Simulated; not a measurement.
# Ba2Cd: course of a relaxation

Computed with DFT PBEsol, scalar-relativistic, plane waves, PAW. Settings: 420 eV cutoff, 8×8×4 k-mesh, Gaussian smearing of 0.10 eV, no spin polarisation.

What was changed: biaxial strain in the a-b plane, c and atoms relaxed: -1.0 %.

Command:

```bash
dft run input.yaml --threads 1 --pin off --max-ram 2560MiB --backend cpu --events-out ev --progress --plain --runs-dir out
```

Input:

```yaml
crystal:
  lattice:
    - [4.1614187332, 0.0, 0.0]
    - [0.0, 4.1614187332, 0.0]
    - [0.0, 0.0, 14.9127759776]
  atoms:
    - { symbol: Ba, position: [0.0, 0.0, 0.368419698] }
    - { symbol: Ba, position: [0.5, 0.5, 0.131580302] }
    - { symbol: Ba, position: [0.5, 0.5, 0.868419698] }
    - { symbol: Ba, position: [0.0, 0.0, 0.631580302] }
    - { symbol: Cd, position: [0.0, 0.0, 0.0] }
    - { symbol: Cd, position: [0.5, 0.5, 0.5] }
basis:
  ecutwfc: 420
kpoints:
  mp_grid: { grid: [8, 8, 4] }
hamiltonian:
  xc: pbesol
scf:
  occupations: { method: gaussian, width: 0.1 }
output:
  forces: true
  stress: true
  eigenvalues: true
  write_density: true
  write_potential: true
  elf: true
  volumetric_format: npy
relax:
  adjacent_minimum: "off"
  f_tol: 0.008
  max_steps: 40
  cell: { stress_tol: 0.015, fix: [a, b, gamma] }
```

F is the free energy. Steps run on the plane waves of an earlier cell, but the last one, and at times one on the way, on a freshly chosen basis, so a repeated geometry can differ a little in energy. The held parts of the cell keep their stress, so P needn't end at zero.

Steps:

```csv
step,F − F(1) (eV),largest force component (eV/Å),V (Å³/atom),P (GPa)
1,0.0000,0.013,43.042,0.22
2,-0.0002,0.006,43.100,0.20
3,-0.0003,0.003,43.210,0.16
4,-0.0003,0.003,43.179,0.16
5,-0.0003,0.003,43.179,0.16
```

Relaxed structure:

```
CELL_PARAMETERS angstrom
4.16142 0.00000 0.00000
0.00000 4.16142 0.00000
0.00000 0.00000 14.96026
ATOMIC_POSITIONS crystal
Ba 0.00000 0.00000 0.36821
Ba 0.50000 0.50000 0.13179
Ba 0.50000 0.50000 0.86821
Ba 0.00000 0.00000 0.63179
Cd 0.00000 0.00000 0.00000
Cd 0.50000 0.50000 0.50000
```

Symmetry: I4/mmm, No. 139, tetragonal system. The conventional cell has a = 4.161 Å, b = 4.161 Å, c = 14.960 Å, α = 90.00°, β = 90.00°, γ = 90.00°. Ba (site symmetry 4mm) is surrounded by 4 Cd at 3.54 Å and 1 Ba at 3.94 Å. Around Cd (site symmetry 4/mmm) lie 8 Ba at 3.54 Å.

The run converged. Time: 2.7 min on 1 thread of Arm Neoverse V1, on a shared host, peak memory 0.71 GiB.